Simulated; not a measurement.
ZrN (rock salt), relaxed and computed with several functionals (plane waves, PAW).

```csv
functional,a (Å),ΔH_f (eV/atom),B₀ by P(V) fit (GPa)
LDA,4.525,-2.11,283
PBE,4.595,-1.72,249
PBEsol,___,___,___
```

Problem. What belongs in the gaps?

Solution. 
- PBEsol, a (Å): 4.553
- PBEsol, ΔH_f (eV/atom): -1.92
- PBEsol, B₀ by P(V) fit (GPa): 268

All cells were relaxed under the symmetry of their starts (and spin orders); stability against distortions was not tested throughout. Named crystals with no word on spin ran without spin polarisation. Scalar-relativistic: spin–orbit coupling is off unless named, which matters more the heavier the elements.

Potentials: the earlier of the program's two PAW sets. The files were generated under PBE; for other functionals the program regenerates the frozen cores, and for LDA and PBEsol the local potential too.

The program is a plane-wave DFT code.

Formation energies count from the lowest solids of the elements computed at the same level, not from gases.
